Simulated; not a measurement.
One starting cell of SnO₂ (a generated cell, SnO2 placed in the baddeleyite structure type) was relaxed twice with the program (plane waves, PAW, scalar-relativistic): with r2SCAN at 500 eV and with PBE at 420 eV. The r2SCAN result:

```cif
data_O8Sn4
_chemical_formula_sum 'Sn4 O8'
_space_group_name_H-M_alt 'Pbcn'
_space_group_IT_number 60
_space_group_name_Hall '-P 2n 2ab'
_cell_length_a 4.73162
_cell_length_b 5.74175
_cell_length_c 5.23650
_cell_angle_alpha 90.000
_cell_angle_beta 90.000
_cell_angle_gamma 90.000
loop_
_atom_site_label
_atom_site_type_symbol
_atom_site_symmetry_multiplicity
_atom_site_Wyckoff_symbol
_atom_site_fract_x
_atom_site_fract_y
_atom_site_fract_z
_atom_site_occupancy
Sn1 Sn 4 c 0.00000 0.33477 0.25000 1
O1 O 8 d 0.27024 0.10766 0.42113 1
```

```json
[
 {"quantity": "space group", "r2SCAN": "Pbcn", "PBE": "Pbcn"},
 {"quantity": "volume (Å³/atom)", "r2SCAN": "11.86", "PBE": "___"},
 {"quantity": "a (Å)", "r2SCAN": "4.732", "PBE": "___"},
 {"quantity": "b (Å)", "r2SCAN": "5.742", "PBE": "___"},
 {"quantity": "c (Å)", "r2SCAN": "5.236", "PBE": "___"}
]
```

Task: Fill in the PBE column.

Result: 
- volume (Å³/atom), PBE: 12.33
- a (Å), PBE: 4.790
- b (Å), PBE: 5.824
- c (Å), PBE: 5.306

Both levels end in the same structure; PBE's volume is 4.0 % larger. Neither column is exact.

No spin polarisation in the result.

The run could not lose the symmetry of its start; a randomly shaken copy of 12 atoms returns to this structure.

The first start was generated by placing the elements on the sites of a structure type. Materials Project lists a structure of SnO2 in the same space group, Pbcn (No. 60); the sites were not compared with it, nor with measured phases. Known forms of SnO2 include space group No. 136.

The program is an electronic-structure code.
